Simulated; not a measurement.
A starting guess for phosphorus-doped silicon, a supercell of diamond-structure Si with one Si atom replaced by P (PSi₃₁):

```yaml
crystal:
  lattice:
    - [-5.47000, 5.47000, 5.47000]
    - [5.47000, -5.47000, 5.47000]
    - [5.47000, 5.47000, -5.47000]
  atoms:
    - { symbol: P, position: [0.00000, 0.00000, 0.00000] }
    - { symbol: Si, position: [0.50000, 0.50000, 0.00000] }
    - { symbol: Si, position: [0.50000, 0.00000, 0.50000] }
    - { symbol: Si, position: [0.00000, 0.50000, 0.50000] }
    - { symbol: Si, position: [0.25000, 0.00000, 0.50000] }
    - { symbol: Si, position: [0.75000, 0.50000, 0.50000] }
    - { symbol: Si, position: [0.75000, 0.00000, 0.00000] }
    - { symbol: Si, position: [0.25000, 0.50000, 0.00000] }
    - { symbol: Si, position: [0.00000, 0.75000, 0.25000] }
    - { symbol: Si, position: [0.50000, 0.25000, 0.25000] }
    - { symbol: Si, position: [0.50000, 0.75000, 0.75000] }
    - { symbol: Si, position: [0.00000, 0.25000, 0.75000] }
    - { symbol: Si, position: [0.25000, 0.25000, 0.25000] }
    - { symbol: Si, position: [0.75000, 0.75000, 0.25000] }
    - { symbol: Si, position: [0.75000, 0.25000, 0.75000] }
    - { symbol: Si, position: [0.25000, 0.75000, 0.75000] }
    - { symbol: Si, position: [0.75000, 0.00000, 0.25000] }
    - { symbol: Si, position: [0.25000, 0.50000, 0.25000] }
    - { symbol: Si, position: [0.25000, 0.00000, 0.75000] }
    - { symbol: Si, position: [0.75000, 0.50000, 0.75000] }
    - { symbol: Si, position: [0.50000, 0.50000, 0.75000] }
    - { symbol: Si, position: [0.00000, 0.00000, 0.75000] }
    - { symbol: Si, position: [0.00000, 0.50000, 0.25000] }
    - { symbol: Si, position: [0.50000, 0.00000, 0.25000] }
    - { symbol: Si, position: [0.25000, 0.25000, 0.50000] }
    - { symbol: Si, position: [0.75000, 0.75000, 0.50000] }
    - { symbol: Si, position: [0.75000, 0.25000, 0.00000] }
    - { symbol: Si, position: [0.25000, 0.75000, 0.00000] }
    - { symbol: Si, position: [0.00000, 0.25000, 0.50000] }
    - { symbol: Si, position: [0.50000, 0.75000, 0.50000] }
    - { symbol: Si, position: [0.50000, 0.25000, 0.00000] }
    - { symbol: Si, position: [0.00000, 0.75000, 0.00000] }
```

### Question
What pressure and largest force component does PBE (plane waves, PAW) find here?

### Answer
-0.7 GPa and 0.15 eV/Å.

### Question
Cell and atoms are relaxed under the start's symmetry. What changes?

### Answer
The volume shrinks by 0.8 % and the energy changes by -1 meV/atom; space group I-43m. Structure at the end of this relaxation, on a 5×5×5 k-mesh:
```yaml
crystal:
  lattice:
    - [-5.45518, 5.45518, 5.45518]
    - [5.45518, -5.45518, 5.45518]
    - [5.45518, 5.45518, -5.45518]
  atoms:
    - { symbol: P, position: [0.00000, 0.00000, 0.00000] }
    - { symbol: Si, position: [0.50000, 0.50000, 0.00000] }
    - { symbol: Si, position: [0.50000, 0.00000, 0.50000] }
    - { symbol: Si, position: [0.00000, 0.50000, 0.50000] }
    - { symbol: Si, position: [0.24969, 0.00000, 0.50113] }
    - { symbol: Si, position: [0.74855, 0.49887, 0.49887] }
    - { symbol: Si, position: [0.75067, 0.00000, 0.00000] }
    - { symbol: Si, position: [0.24969, 0.50113, 0.00000] }
    - { symbol: Si, position: [0.00000, 0.75220, 0.25106] }
    - { symbol: Si, position: [0.49886, 0.24780, 0.24780] }
    - { symbol: Si, position: [0.50114, 0.74894, 0.74894] }
    - { symbol: Si, position: [0.00000, 0.25106, 0.75220] }
    - { symbol: Si, position: [0.24933, 0.24933, 0.24933] }
    - { symbol: Si, position: [0.75031, 0.75031, 0.25145] }
    - { symbol: Si, position: [0.75031, 0.25145, 0.75031] }
    - { symbol: Si, position: [0.25145, 0.75031, 0.75031] }
    - { symbol: Si, position: [0.75220, 0.00000, 0.25106] }
    - { symbol: Si, position: [0.24780, 0.49886, 0.24780] }
    - { symbol: Si, position: [0.25106, 0.00000, 0.75220] }
    - { symbol: Si, position: [0.74894, 0.50114, 0.74894] }
    - { symbol: Si, position: [0.49887, 0.49887, 0.74855] }
    - { symbol: Si, position: [0.00000, 0.00000, 0.75067] }
    - { symbol: Si, position: [0.00000, 0.50113, 0.24969] }
    - { symbol: Si, position: [0.50113, 0.00000, 0.24969] }
    - { symbol: Si, position: [0.24780, 0.24780, 0.49886] }
    - { symbol: Si, position: [0.74894, 0.74894, 0.50114] }
    - { symbol: Si, position: [0.75220, 0.25106, 0.00000] }
    - { symbol: Si, position: [0.25106, 0.75220, 0.00000] }
    - { symbol: Si, position: [0.00000, 0.24969, 0.50113] }
    - { symbol: Si, position: [0.49887, 0.74855, 0.49887] }
    - { symbol: Si, position: [0.50113, 0.24969, 0.00000] }
    - { symbol: Si, position: [0.00000, 0.75067, 0.00000] }
```

The cell is a periodic model of a substitutional dopant in silicon, not an ordered compound of its own. The PBE relaxation kept the symmetry of its start; whether a distortion lowers the energy is not shown.

Potentials: the later of the program's two PAW sets.
